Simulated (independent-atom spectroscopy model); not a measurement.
# CuNi₂O₄: ion backscattering

Material: CuNi₂O₄, density 5.773 g/cm³ (from a DFT-relaxed cell). Simulated ion backscattering from a thin film (Rutherford cross sections with L'Ecuyer screening, mean atomic weights, no energy loss or resonances); ideal resolution, and atoms about as light as the ion give no peak.

Input settings:

```yaml
task: "rbs"
elements: ["Cu", "Ni", "O"]
counts: [1, 2, 4]
density: 5.773   # g/cm^3
ion: "He"
ion_energy: 2.0   # MeV
scattering_angle: 120   # deg
```

Conditions: 2 MeV ⁴He ions, scattering angle 120°.

| energy (keV) | assignment | relative intensity | kinematic factor | cross section (b/sr) |
| --- | --- | --- | --- | --- |
| 927 | O | 15.3 | 0.4635 | 0.137 |
| 1629 | Ni | 100.0 | 0.8147 | 1.79 |
| 1655 | Cu | 53.7 | 0.8276 | 1.92 |
